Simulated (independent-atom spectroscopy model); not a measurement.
# X-ray reflectivity of Bi₂Se₃ / MgO

Model calculation of the specular X-ray reflectivity by Parratt recursion with Névot-Croce roughness and Henke factors; no beam divergence or background; θ is the grazing angle of incidence, not 2θ. Photon energy 8047.8 eV; layers from the top.

| layer | density (g/cm³) | thickness (nm) | roughness of its top (nm) |
| --- | --- | --- | --- |
| Bi₂Se₃ | 6.11 | 2.28 | 0.68 |
| MgO | 3.58 | substrate | 0.49 |

(θ (°), log₁₀ R): (0.100, -0.02), (0.150, -0.03), (0.200, -0.05), (0.250, -0.07), (0.300, -0.76), (0.350, -1.23), (0.400, -1.53), (0.450, -1.77), (0.500, -1.96), (0.550, -2.13), (0.600, -2.28), (0.650, -2.42), (0.700, -2.55), (0.750, -2.68), (0.800, -2.80), (0.850, -2.92), (0.900, -3.04), (0.950, -3.16), (1.000, -3.28), (1.050, -3.40), (1.100, -3.53), (1.150, -3.65), (1.200, -3.78), (1.250, -3.91), (1.300, -4.05), (1.350, -4.19), (1.400, -4.33), (1.450, -4.48), (1.500, -4.64), (1.550, -4.81), (1.600, -4.98), (1.650, -5.16), (1.700, -5.36), (1.750, -5.57), (1.800, -5.80), (1.850, -6.05), (1.900, -6.32), (1.950, -6.61), (2.000, -6.89), (2.050, -7.09), (2.100, -7.15), (2.150, -7.10), (2.200, -7.03), (2.250, -6.97), (2.300, -6.93), (2.350, -6.91), (2.400, -6.92), (2.450, -6.93), (2.500, -6.97), (2.550, -7.01), (2.600, -7.06), (2.650, -7.13), (2.700, -7.20), (2.750, -7.28), (2.800, -7.37), (2.850, -7.46), (2.900, -7.56), (2.950, -7.66), (3.000, -7.78), (3.050, -7.89)

The reflectivity stays below one half from 0.3° on. Away from its ends the grid shows 1 minimum deeper than 0.02 in log₁₀ R, and log₁₀ R is -7.9 at 3.05°.
